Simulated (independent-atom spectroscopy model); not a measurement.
## LuInPd: calculated X-ray and electron spectroscopy data

Density 10.574 g/cm³ (from a DFT-relaxed cell); formula mass 396 g/mol; mass fractions Lu 44.2 %, In 29.0 %, Pd 26.9 %.

**Photoelectron survey.** Simulated survey. Each area is atoms × Dirac-Hartree-Slater cross section × dipole angular factor (unpolarised light) × TPP-2M mean free path, with flat transmission and tabulated elemental binding energies, so there are no chemical shifts. The TPP-2M gap parameter is set to 0, which shortens the paths if the solid is an insulator. Listed are full shells bound by more than 14 eV, with kinetic energy above 150 eV and area above 1 % of the strongest (a doublet is listed only if both partners pass the cuts on binding and kinetic energy, and then whole if its stronger partner passes 1 %); Auger lines and the 2s levels of N, O and F are left out, and shallow levels are bands in real solids.

Conditions: photon energy 1486.7 eV, 54.7° between source and analyser.

| binding energy (eV) | assignment | relative intensity |
| --- | --- | --- |
| 16.9 | In 4d5/2 | 13.2 |
| 17.7 | In 4d3/2 | 9.2 |
| 26.7 | Lu 5p3/2 | 6.3 |
| 33.6 | Lu 5p1/2 | 3.0 |
| 50.9 | Pd 4p3/2 | 12.1 |
| 55.7 | Pd 4p1/2 | 6.2 |
| 57.3 | Lu 5s | 3.1 |
| 73.5 | In 4p | 23.4 |
| 87.1 | Pd 4s | 5.7 |
| 122.9 | In 4s | 6.9 |
| 196.3 | Lu 4d5/2 | 75.8 |
| 206.1 | Lu 4d3/2 | 52.3 |
| 335.2 | Pd 3d5/2 | 77.1 |
| 340.5 | Pd 3d3/2 | 53.0 |
| 359.2 | Lu 4p3/2 | 38.8 |
| 412.4 | Lu 4p1/2 | 16.0 |
| 443.9 | In 3d5/2 | 100.0 |
| 451.4 | In 3d3/2 | 68.8 |
| 506.8 | Lu 4s | 12.8 |
| 532.3 | Pd 3p3/2 | 55.5 |
| 559.9 | Pd 3p1/2 | 27.2 |
| 665.3 | In 3p3/2 | 58.0 |
| 671.6 | Pd 3s | 18.5 |
| 703.2 | In 3p1/2 | 27.6 |
| 827.2 | In 3s | 17.8 |

**Core-loss edges.** Calculated core-loss signals from Born partial cross sections, each subshell integrated from its own tabulated edge; fine structure, white lines and giant resonances are missing. Listed are K, p, d and f edges from 35 to 3200 eV; where a pair is split by more than 0.35 of the window only the lower edge is given, and overlap of windows is ignored.

Conditions: 200 keV beam, collection semi-angle 20 mrad, window 200 eV.

```
edge (eV)  assignment  relative intensity  cross section (b)
       51     Pd N2,3               100.0              98300
       74     In N2,3                46.3              45500
      196     Lu N4,5                14.4              14200
      335     Pd M4,5                32.8              32200
      359     Lu N2,3                 3.5               3450
      444     In M4,5                24.3              23900
      532     Pd M2,3                 4.0               3950
      665     In M2,3                 2.7               2640
     1589     Lu M4,5                 1.7               1640
     2024       Lu M3                0.18                173
     3173       Pd L3               0.084               83.0
```

**Electron mean free paths.** Computed with TPP-2M (inelastic) and free-atom Dirac partial waves (elastic, transport); the effective attenuation length for overlayers is L = λ(1 − 0.738 ω) with albedo ω = λ/(λ + λ_tr). The TPP-2M gap parameter is set to 0, which shortens the paths if the solid is an insulator. Both formulas are extrapolated above 2 keV.

TPP-2M valence count per formula unit: 22; free-electron plasmon energy 22.1 eV.

| energy (eV) | inelastic λ (nm) | elastic (nm) | transport (nm) | albedo | attenuation length (nm) |
| --- | --- | --- | --- | --- | --- |
| 164 | 0.552 | 0.334 | 1.22 | 0.312 | 0.425 |
| 300 | 0.750 | 0.458 | 1.52 | 0.331 | 0.567 |
| 1000 | 1.69 | 0.830 | 3.58 | 0.321 | 1.29 |
| 1200 | 1.94 | 0.907 | 4.38 | 0.307 | 1.50 |
| 3000 | 3.97 | 1.45 | 13.3 | 0.230 | 3.29 |
| 3960 | 4.96 | 1.70 | 19.4 | 0.204 | 4.22 |
| 5000 | 6.01 | 1.93 | 26.7 | 0.184 | 5.19 |
| 10000 | 10.7 | 2.91 | 73.1 | 0.128 | 9.69 |

**X-ray fluorescence.** Calculated with the Sherman equation for a thick sample under monochromatic light: primary fluorescence only, ideal detector. Only a fixed set of main lines is modelled (Kα, Kβ; from Sc Lℓ, Lη, Lα, Lβ1-4,6,15, Lγ1-3; from Gd Mα and Mβ, which are rough), and Siegbahn partners within 80 eV are merged at their weighted mean. Lines under 1 keV or 0.3 % are left out.

Conditions: 17.479 keV photons, incidence 60°, take-off 40° from the surface.

| energy (keV) | assignment | relative intensity | depth (μm) |
| --- | --- | --- | --- |
| 1.582 | Lu Mα1,2 | 2.2 | 0.30 |
| 1.633 | Lu Mβ | 0.50 | 0.22 |
| 2.838 | Pd Lα1,2 | 1.0 | 0.49 |
| 2.990 | Pd Lβ1 | 0.43 | 0.55 |
| 3.286 | In Lα1,2 | 1.8 | 0.55 |
| 3.487 | In Lβ1 | 0.74 | 0.56 |
| 3.559 | In Lβ3,4 | 0.41 | 0.59 |
| 6.753 | Lu Lℓ | 3.4 | 1.8 |
| 7.650 | Lu Lα1,2 | 100.0 | 2.4 |
| 7.857 | Lu Lη | 1.8 | 2.6 |
| 8.607 | Lu Lβ4 | 14.4 | 3.1 |
| 8.709 | Lu Lβ1 | 83.2 | 3.2 |
| 8.738 | Lu Lβ6 | 1.4 | 3.2 |
| 8.847 | Lu Lβ3 | 19.9 | 3.3 |
| 9.048 | Lu Lβ2,15 | 24.6 | 3.4 |
| 10.144 | Lu Lγ1 | 14.4 | 3.1 |
| 10.490 | Lu Lγ2,3 | 7.5 | 2.8 |

The depth is the 1/e sampling depth of each line in this geometry.
